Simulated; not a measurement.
In PBE (plane waves, PAW), TaRu in the L1₀ or tetragonal B2 structure (P4/mmm) relaxes to a = 3.056 Å, c = 3.424 Å. Against the elements it lies at -30 kJ/mol of atoms, with no fitted shifts.

Electronic character: metallic (no gap).

The workflow started from a Materials Project entry (that database holds measured and hypothetical structures alike); the Crystallography Open Database files this formula in space group No. 123, but the cells were not matched. Its standing as an ambient phase is unchecked. The PBE relaxation kept the symmetry of its start; its stability against distortions is not shown here. The run is not spin-polarised. Axis ratios of metals converge slowly with the k-mesh, so a and c are less sure than the volume. The references are the lowest solids computed at this level, not always the standard phases. Scalar-relativistic: spin–orbit coupling is off unless named, which matters more the heavier the elements.

Potentials: the later of the program's two PAW sets.
